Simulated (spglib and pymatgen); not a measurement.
Space group P6₃mc (No. 186); a = b = 4.1681 Å, c = 6.8400 Å, α = β = 90.00°, γ = 120.00°

```
atom  site  symmetry       x       y       z
----  ----  --------  ------  ------  ------
In      2b       3m.  0.3333  0.6667  0.0002
P       2b       3m.  0.3333  0.6667  0.3748
```

Q: Do the factor-group analysis of the Γ-point phonons.

A: Point group 6mm, 4 atoms in the primitive cell, 12 modes. Γ = 2A1 + 2B1 + 2E1 + 2E2. Acoustic: A1 + E1. IR active: A1 + E1. Raman active: A1 + E1 + 2E2. Silent: 2B1. (Labels as in phonopy's character tables, standard setting.)

Structure: Materials Project mp-966800, relaxed with DFT. Worked out with spglib and pymatgen to 0.01 Å.
